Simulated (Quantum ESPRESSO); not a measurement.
MgZrF₆, space group I4/mmm (No. 139):

```
CELL_PARAMETERS angstrom
      0.00000     4.00796     3.94813
      4.00796     0.00000     3.94813
      4.00796     4.00796     0.00000
ATOMIC_POSITIONS crystal
  Mg 0.50000 0.50000 0.50000
  Zr 0.00000 0.00000 0.00000
  F  0.74894 0.25106 0.25106
  F  0.25106 0.74894 0.74894
  F  0.25106 0.74894 0.25106
  F  0.74894 0.25106 0.74894
  F  0.25290 0.25290 0.74710
  F  0.74710 0.74710 0.25290
```
The cell was made here from a computed Materials Project entry: strained by -1 % along the cube axis and by +0.5 % across it, atoms relaxed (PBE without dispersion, pw.x of a modified build of Quantum ESPRESSO, symmetry kept). The parent is MgZrF6 in Fm-3m; whether this form has been observed was not checked. Stability against distortions was not tested. The run has no spin polarisation.

```json
[
 {"site": "Mg", "Wyckoff letter": "b", "site symmetry": "4/mmm"},
 {"site": "Zr", "Wyckoff letter": "a", "site symmetry": "4/mmm"},
 {"site": "F1", "Wyckoff letter": "h", "site symmetry": "m2m"},
 {"site": "F2", "Wyckoff letter": "e", "site symmetry": "4mm"}
]
```

Cores are frozen. Against all-electron runs on small test molecules, this scheme's |Vzz| missed by −6 to +4 % (−29 % in KF) on F. Mg, Zr had no test against all-electron runs.

Q: Where does symmetry force the field gradient to vanish or to be axial, and what does PBE PAW (JTH datasets; density from pw.x of Quantum ESPRESSO, gradients reconstructed from it by a script) give?

A: 
```tsv
site	by symmetry	Vzz (a.u.)	η_Q
Mg	axial, η = 0 (an axis of order 3 or more)	-0.057	0.00
Zr	axial, η = 0 (an axis of order 3 or more)	-0.130	0.00
F1	η is free	0.570	0.01
F2	axial, η = 0 (an axis of order 3 or more)	0.537	0.00
```
